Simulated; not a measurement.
A run. Input:

Input:
```yaml
crystal:
  lattice:
    - [7.129022583, 0.0, 0.0]
    - [0.0, 4.5070885787, 0.0]
    - [0.0, 0.0, 7.7386101749]
  atoms:
    - { symbol: Pr, position: [0.021993995, 0.25, 0.6971196269] }
    - { symbol: Pr, position: [0.978006005, 0.75, 0.3028803731] }
    - { symbol: Pr, position: [0.478006005, 0.75, 0.1971196269] }
    - { symbol: Pr, position: [0.521993995, 0.25, 0.8028803731] }
    - { symbol: Ga, position: [0.1651585047, 0.25, 0.0750982105] }
    - { symbol: Ga, position: [0.8348414953, 0.75, 0.9249017895] }
    - { symbol: Ga, position: [0.3348414953, 0.75, 0.5750982105] }
    - { symbol: Ga, position: [0.6651585047, 0.25, 0.4249017895] }
    - { symbol: Pt, position: [0.2819989128, 0.25, 0.4006294272] }
    - { symbol: Pt, position: [0.7180010872, 0.75, 0.5993705728] }
    - { symbol: Pt, position: [0.2180010872, 0.75, 0.9006294272] }
    - { symbol: Pt, position: [0.7819989128, 0.25, 0.0993705728] }
kpoints:
  mp_grid: { grid: [6, 9, 6] }
hamiltonian:
  xc: r2scan
  pseudopotentials: { kind: paw }
magnetization: { spin_polarized: true }
scf:
  occupations: { method: gaussian, width: 0.1 }
relax:
  f_tol: 0.01
  max_steps: 60
  cell: { stress_tol: 0.008 }
output: { eigenvalues: true, populations: true }
```

Output (shortened):

```
Pr: projections on atomic orbitals take those of the free atom [Kr 4d10] 4f3 5s2 5p6 5d0 6s2, of charge +0.00 (hamiltonian.pseudopotentials.projection_atoms) …
Pseudopotential: Pr, paw, valence charge 13
Pseudopotential: Ga, paw, valence charge 13
Pseudopotential: Pt, paw, valence charge 18
Functional definition: r2SCAN
Crystal: 12 atoms, lattice volume = 248.650 Å³
Basis set: ecut = 500 eV, 6309 PW (Γ), exchange–correlation on 216×144×240 points (64 copies of the dense FFT grid, shifted against one another)
Bands: 121, of which v1, the nominal top of the filled ones, is band 88 counted from 1 (87 counted from 0)
Symmetry: 8 space group operations
Space group: Pnma (ITA 62), of the structure as read, at distance tolerance 6.3e-5 Å
k-points: 80 of 324
Mixer restart at iter 1: flushing history
spin=Collinear: Kerker preconditioning applied to the charge; magnetization (m = ρ↑ − ρ↓) channel mixes plain (no charge-response kernel on spin).
Mixer restart at iter 6: flushing history
Mixer restart at iter 15: flushing history
Mixer restart at iter 16: flushing history
Mixer restart at iter 17: flushing history
Mixer restart at iter 27: flushing history
Mixer restart at iter 30: flushing history
SCF 1 converged in 54 iterations: F = -93116.646179 eV  dr2 = 3.38e-8
relax step   1: F+E_penalty+E_count = -93116.64617938 eV  Δ(F+E_penalty+E_count) = +0.000e0 eV  max|allowed force component| = 1.557e-2 eV/Å  Δτ_max = 0.0000 Å  P = +0.011 GPa  Ω = 248.650 Å³  (54 SCF iters, dr2 threshold 1.00e-7 eV, accepted)
Crystal: 12 atoms, lattice volume = 248.538 Å³
Basis set: ecut = 500 eV, 6305 PW (Γ), exchange–correlation on 216×144×240 points (64 copies of the dense FFT grid, shifted against one another)
Starting moments: …; this step starts from the density that it was given
spin=Collinear: Kerker preconditioning applied to the charge; magnetization (m = ρ↑ − ρ↓) channel mixes plain (no charge-response kernel on spin).
SCF 2 converged in 20 iterations: F = -93116.646799 eV  dr2 = 5.29e-9
relax step   2: F+E_penalty+E_count = -93116.64679941 eV  Δ(F+E_penalty+E_count) = -6.200e-4 eV  max|allowed force component| = 2.332e-2 eV/Å  Δτ_max = 0.0086 Å  P = +0.044 GPa  Ω = 248.538 Å³  energy of the carried Pulay correction = +3.209e-5 eV  (20 SCF …
Crystal: 12 atoms, lattice volume = 248.536 Å³
spin=Collinear: Kerker preconditioning applied to the charge; magnetization (m = ρ↑ − ρ↓) channel mixes plain (no charge-response kernel on spin).
SCF 3 converged in 10 iterations: F = -93116.647090 eV  dr2 = 1.53e-8
relax step   3: F+E_penalty+E_count = -93116.64709038 eV  Δ(F+E_penalty+E_count) = -2.910e-4 eV  max|allowed force component| = 8.969e-3 eV/Å  Δτ_max = 0.0048 Å  P = +0.029 GPa  Ω = 248.536 Å³  energy of the carried Pulay correction = +3.281e-5 eV  (10 SCF …
Crystal: 12 atoms, lattice volume = 248.614 Å³
Basis set: ecut = 500 eV, 6313 PW (Γ), exchange–correlation on 216×144×240 points (64 copies of the dense FFT grid, shifted against one another)
spin=Collinear: Kerker preconditioning applied to the charge; magnetization (m = ρ↑ − ρ↓) channel mixes plain (no charge-response kernel on spin).
SCF 4 converged in 17 iterations: F = -93116.647159 eV  dr2 = 8.65e-10
relax step   4: F+E_penalty+E_count = -93116.64715857 eV  Δ(F+E_penalty+E_count) = -6.819e-5 eV  max|allowed force component| = 2.641e-3 eV/Å  Δτ_max = 0.0022 Å  P = -0.007 GPa  Ω = 248.614 Å³  energy of the carried Pulay correction = +1.039e-5 eV  (17 SCF …
Crystal: 12 atoms, lattice volume = 248.580 Å³
spin=Collinear: Kerker preconditioning applied to the charge; magnetization (m = ρ↑ − ρ↓) channel mixes plain (no charge-response kernel on spin).
SCF 5 converged in 27 iterations: F = -93116.647186 eV  dr2 = 6.62e-11
relax step   5: F+E_penalty+E_count = -93116.64718641 eV  Δ(F+E_penalty+E_count) = -2.783e-5 eV  max|allowed force component| = 7.030e-4 eV/Å  Δτ_max = 0.0016 Å  P = +0.009 GPa  Ω = 248.580 Å³  energy of the carried Pulay correction = +2.009e-5 eV  (27 SCF …
Crystal: 12 atoms, lattice volume = 248.612 Å³
Basis set: ecut = 500 eV, 6317 PW (Γ), exchange–correlation on 216×144×240 points (64 copies of the dense FFT grid, shifted against one another)
spin=Collinear: Kerker preconditioning applied to the charge; magnetization (m = ρ↑ − ρ↓) channel mixes plain (no charge-response kernel on spin).
SCF 6 converged in 18 iterations: F = -93116.647179 eV  dr2 = 8.08e-11
relax step   6: F+E_penalty+E_count = -93116.64717881 eV  Δ(F+E_penalty+E_count) = +7.595e-6 eV  max|allowed force component| = 3.024e-4 eV/Å  Δτ_max = 0.0004 Å  P = -0.004 GPa  Ω = 248.612 Å³  energy of the carried Pulay correction = +1.100e-5 eV  (18 SCF …
Crystal: 12 atoms, lattice volume = 248.612 Å³
spin=Collinear: Kerker preconditioning applied to the charge; magnetization (m = ρ↑ − ρ↓) channel mixes plain (no charge-response kernel on spin).
SCF 7 converged in 29 iterations: F = -93116.647152 eV  dr2 = 8.70e-13
relax step   7: F+E_penalty+E_count = -93116.64715175 eV  Δ(F+E_penalty+E_count) = +2.706e-5 eV  max|allowed force component| = 2.709e-4 eV/Å  Δτ_max = 0.0000 Å  P = -0.004 GPa  Ω = 248.612 Å³  stress off target by 4.89e-3 GPa  SCF on the basis re-selected at …
the relaxation's final electronic state is not compared with the one that a single-point calculation of its input finds at the relaxed geometry …
SCF converged after 29 iterations
Stability not checked (another_mixer)
Magnetization: 9.0266 μB (92.5133 up, 83.4867 down)
Absolute magnetization: 9.3854 μB (∫|ρ↑−ρ↓|, with the PAW one-centre terms)
Spin contamination: 0.1214 ħ² per cell (⟨S²⟩ above its minimum at these occupations)
Per-site moments (μB) at R_I (Å): [(2.1013161352680014, 1.2149233496986436), (2.1013161352680023, 1.2149233496986431), (2.1013161352679997, 1.2149233496986436), (2.101316135267999, 1.214923349698644), (0.006116072928941226, 1.0956475522575968), …
Free energy (F): -93116.647152 eV
Harris-Foulkes:  -93116.647152 eV  (|F-HF|=5.82e-11)
Internal energy: -93116.606212 eV  (E = F + TS)
E sigma→0 (E₀):  -93116.626682 eV
Entropy (-TS):   -0.040939 eV (-3.412 meV/atom)
Fermi energy:    15.353427 eV
--- Per-component energies (eV) ---
  E_band       = -975.721529
  E_kinetic    = 4386.158776
  E_local      = -17503.775128  (includes V_loc(G=0)·N_el)
  E_nonlocal   = 2764.280432
  E_hartree    = 7386.244070
  E_xc         = -2127.089965
  E_vxc        = -2698.868856  (∫ρ·V_xc dr)
  E_paw        = -68586.969801  (= ΣΔE_a)
  E_vpaw       = -2854.280355  (= ΣTr[D̂ρ^β])
  E_aug_tail   = 0.000418  (compensation charges beyond the density's cutoff)
  E_vtau       = 158.275113  (kinetic-family band-sum trace: ∫τ·v_τ [+ j·A + Jᵃ·Aᵃ] dr)
  E_ewald      = -19432.342007
  E_core_change = -3.113007  (= ΣΔE_core)
  E_smearing   = -0.040939  (= −TS)
  E_closure    = 0.000000  (closes the sum)
  Σ components = -93116.647152   (vs F -93116.647152, Δ=0.00e0)
--- Forces (eV/Å), atoms counted from 1 ---
  atom   1  Pr     0.00026185     0.00000000    -0.00021270
  atom   2  Pr    -0.00026185     0.00000000     0.00021270
  atom   3  Pr    -0.00026185     0.00000000    -0.00021270
  atom   4  Pr     0.00026185     0.00000000     0.00021270
  atom   5  Ga     0.00000726     0.00000000    -0.00001679
  atom   6  Ga    -0.00000726     0.00000000     0.00001679
  atom   7  Ga    -0.00000726     0.00000000    -0.00001679
  atom   8  Ga     0.00000726     0.00000000     0.00001679
  atom   9  Pt     0.00027090     0.00000000     0.00026874
  atom  10  Pt    -0.00027090     0.00000000    -0.00026874
  atom  11  Pt    -0.00027090     0.00000000     0.00026874
  atom  12  Pt     0.00027090     0.00000000    -0.00026874
  max |Σ_I F_I| component: 9.87e-18 eV/Å
--- Stress (GPa, compression-positive) ---
       -0.004743       0.000000       0.000000
        0.000000      -0.002742       0.000000
        0.000000       0.000000      -0.004891
  P = ⅓ Tr σ = -0.0041 GPa (-0.041 kbar)
--- Band table (eV; the first three rows and the last of 160) ---
  k-point 0 ↑: bands = ["-85.2032", "-85.2032", "-85.2032", "-85.2032", "-38.8336", "-38.8334", "-38.8328", "-38.8328", "-38.8007", "-38.7999", "-38.7995", "-38.7992", "-38.7991", "-38.7991", "-38.7989", "-38.7988", "-21.7141", "-21.6737", "-21.6492", …
  k-point 1 ↑: bands = ["-85.2032", "-85.2032", "-85.2032", "-85.2032", "-38.8335", "-38.8333", "-38.8329", "-38.8328", "-38.8006", "-38.8000", "-38.7994", "-38.7992", "-38.7992", "-38.7991", "-38.7989", "-38.7988", "-21.7122", "-21.6788", "-21.6446", …
  k-point 2 ↑: bands = ["-85.2032", "-85.2032", "-85.2032", "-85.2032", "-38.8334", "-38.8332", "-38.8330", "-38.8329", "-38.8005", "-38.8001", "-38.7994", "-38.7992", "-38.7991", "-38.7991", "-38.7989", "-38.7988", "-21.7068", "-21.6886", "-21.6361", …
  k-point 79 ↓: bands = ["-85.2293", "-85.2293", "-85.2293", "-85.2293", "-38.8746", "-38.8746", "-38.8746", "-38.8746", "-38.8356", "-38.8356", "-38.8356", "-38.8356", "-38.8288", "-38.8288", "-38.8287", "-38.8287", "-20.5741", "-20.5741", "-20.5675", …
--- Relaxed structure (6 steps of the walk, 6 accepted, 1 SCFs on fresh bases) ---
  F+E_penalty+E_count = -93116.64715175 eV   max|allowed force component| = 2.709e-4 eV/Å   (the final SCF, on the basis selected at the relaxed cell)
  cell:  # Å, volume = 248.6119 Å³
    - [7.111113981642506, 0.0, 0.0]
    - [0.0, 4.507566611002387, 0.0]
    - [0.0, 0.0, 7.7560767480027675]
  atoms:
    - { symbol: Pr, position: [0.022826754589921165, 0.24999999999999997, 0.6967639826731807] }
    - { symbol: Pr, position: [0.9771732454100788, 0.7499999999999999, 0.303236017326819] }
    - { symbol: Pr, position: [0.47717324541007883, 0.7499999999999999, 0.19676398267318088] }
    - { symbol: Pr, position: [0.5228267545899211, 0.24999999999999997, 0.8032360173268188] }
    - { symbol: Ga, position: [0.1640700231460231, 0.24999999999999997, 0.07438484490164994] }
    - { symbol: Ga, position: [0.8359299768539767, 0.7499999999999999, 0.9256151550983498] }
    - { symbol: Ga, position: [0.33592997685397674, 0.7499999999999999, 0.5743848449016498] }
    - { symbol: Ga, position: [0.664070023146023, 0.24999999999999997, 0.42561515509834996] }
    - { symbol: Pt, position: [0.2808060414390065, 0.24999999999999997, 0.399686218054347] }
    - { symbol: Pt, position: [0.7191939585609936, 0.7499999999999999, 0.6003137819456525] }
    - { symbol: Pt, position: [0.21919395856099355, 0.7499999999999999, 0.8996862180543471] }
    - { symbol: Pt, position: [0.7808060414390062, 0.24999999999999997, 0.1003137819456528] }
--- Löwdin populations: 12 sites ---
  site symbol       q [e]    m [muB]
     0     Pr     13.0553     2.2756
     1     Pr     13.0553     2.2756
     2     Pr     13.0553     2.2756
     3     Pr     13.0553     2.2756
     4     Ga     13.2850     0.0129
     5     Ga     13.2850     0.0129
     6     Ga     13.2850     0.0129
     7     Ga     13.2850     0.0129
     8     Pt     17.5563    -0.0446
     9     Pt     17.5563    -0.0446
    10     Pt     17.5563    -0.0446
    11     Pt     17.5563    -0.0446
  spilling = 0.002349 (of n_electrons = 176.000000)
```

Cost: roughly 2.5 core-hours on shared cores.

The workflow started from a Materials Project entry (that database holds measured and hypothetical structures alike); the Crystallography Open Database copy checked does not list it. Its standing as an ambient phase is unchecked. The r²SCAN relaxation kept the symmetry of its start; its stability against distortions is not shown here. The run shown started spin-polarised, from site moments left out of the input above, and ended with the Pr moments parallel; the last run of the workflow is ferromagnetic, the only order run, not a proven ground state. The 4f shell is in the valence, and the state reached may lie above the lowest one. No Hubbard U is applied. Scalar-relativistic: spin–orbit coupling is off unless named, which matters more the heavier the elements.

Potentials: the later of the program's two PAW sets.

The program is a plane-wave DFT code.
